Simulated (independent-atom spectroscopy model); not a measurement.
CaGe₂Pd₂: calculated X-ray and electron spectroscopy data

Density 7.04 g/cm³ (from a DFT-relaxed cell); formula mass 398 g/mol; mass fractions Ca 10.1 %, Ge 36.5 %, Pd 53.5 %.

**Photoelectron survey.** Simulated survey. Each area is atoms × Dirac-Hartree-Slater cross section × dipole angular factor (unpolarised light) × TPP-2M mean free path, with flat transmission and tabulated elemental binding energies, so there are no chemical shifts. The TPP-2M gap parameter is set to 0, which shortens the paths if the solid is an insulator. Listed are full shells bound by more than 14 eV, with kinetic energy above 150 eV and area above 1 % of the strongest (a doublet is listed only if both partners pass the cuts on binding and kinetic energy, and then whole if its stronger partner passes 1 %); Auger lines and the 2s levels of N, O and F are left out, and shallow levels are bands in real solids.

Conditions: photon energy 1253.6 eV, 54.7° between source and analyser.

```tsv
binding energy (eV)	assignment	relative intensity
25.4	Ca 3p	3.3
29.2	Ge 3d5/2	12.0
29.8	Ge 3d3/2	8.2
44.3	Ca 3s	2.0
50.9	Pd 4p3/2	13.7
55.7	Pd 4p1/2	7.0
87.1	Pd 4s	6.3
120.8	Ge 3p3/2	26.8
124.9	Ge 3p1/2	13.8
180.1	Ge 3s	12.3
335.2	Pd 3d5/2	100.0
340.5	Pd 3d3/2	68.5
346.2	Ca 2p3/2	17.5
349.7	Ca 2p1/2	8.9
438.4	Ca 2s	10.9
532.3	Pd 3p3/2	57.3
559.9	Pd 3p1/2	27.4
671.6	Pd 3s	17.8
```

**Electron-excited X-ray lines.** Simulated for a thin foil from relativistic binary-encounter-Bethe cross sections with tabulated yields, Coster-Kronig feeding and branching; no absorption or detector response. Only a fixed set of main lines is modelled (Kα, Kβ; from Sc Lℓ, Lη, Lα, Lβ1-4,6,15, Lγ1-3; from Gd Mα and Mβ, which are rough), and Siegbahn partners within 80 eV are merged at their weighted mean. Lines under 0.5 % are left out.

Conditions: 200 keV beam, spectrum up to 20 keV.

| energy (keV) | assignment | relative intensity |
| --- | --- | --- |
| 1.037 | Ge Lℓ | 4.7 |
| 1.068 | Ge Lη | 1.8 |
| 1.188 | Ge Lα1,2 | 96.2 |
| 1.219 | Ge Lβ1 | 40.7 |
| 1.291 | Ge Lβ3,4 | 5.3 |
| 2.503 | Pd Lℓ | 3.7 |
| 2.660 | Pd Lη | 1.1 |
| 2.838 | Pd Lα1,2 | 100.0 |
| 2.990 | Pd Lβ1 | 37.1 |
| 3.062 | Pd Lβ3,4 | 8.6 |
| 3.087 | Pd Lβ6 | 0.69 |
| 3.172 | Pd Lβ2,15 | 8.1 |
| 3.329 | Pd Lγ1 | 3.1 |
| 3.553 | Pd Lγ2,3 | 1.5 |
| 3.690 | Ca Kα1,2 | 48.2 |
| 4.013 | Ca Kβ1,3 | 6.1 |
| 9.876 | Ge Kα1,2 | 80.8 |
| 10.980 | Ge Kβ1,3 | 11.6 |

**Electron mean free paths.** Computed with TPP-2M (inelastic) and free-atom Dirac partial waves (elastic, transport); the effective attenuation length for overlayers is L = λ(1 − 0.738 ω) with albedo ω = λ/(λ + λ_tr). The TPP-2M gap parameter is set to 0, which shortens the paths if the solid is an insulator. Both formulas are extrapolated above 2 keV.

TPP-2M valence count per formula unit: 30; free-electron plasmon energy 21.0 eV.

```
energy (eV)  inelastic λ (nm)  elastic (nm)  transport (nm)  albedo  attenuation length (nm)
        100             0.490         0.289           0.804   0.379                    0.353
        200             0.644         0.415            1.13   0.364                    0.471
        247             0.722         0.461            1.28   0.360                    0.530
        300             0.809         0.508            1.44   0.360                    0.594
        500              1.13         0.660            2.22   0.337                    0.848
       1270              2.23          1.08            6.46   0.257                     1.81
       5000              6.70          2.42            43.7   0.133                     6.04
      10000              12.0          3.84             127   0.086                     11.2
```

**X-ray fluorescence.** Simulated primary fluorescence of a thick homogeneous sample (Sherman equation, xraylib cascade cross sections); no secondary enhancement or detector response. Only a fixed set of main lines is modelled (Kα, Kβ; from Sc Lℓ, Lη, Lα, Lβ1-4,6,15, Lγ1-3; from Gd Mα and Mβ, which are rough), and Siegbahn partners within 80 eV are merged at their weighted mean. Lines under 1 keV or 0.3 % are left out.

Conditions: 59.54 keV photons, incidence 60°, take-off 40° from the surface.

```tsv
energy (keV)	assignment	relative intensity	depth (μm)
9.876	Ge Kα1,2	7.5	10
10.980	Ge Kβ1,3	1.4	14
21.020	Pd Kα2	51.9	36
21.177	Pd Kα1	100.0	37
23.809	Pd Kβ1,3	35.7	48
24.299	Pd Kβ2	6.3	51
```

The depth is the 1/e sampling depth of each line in this geometry.
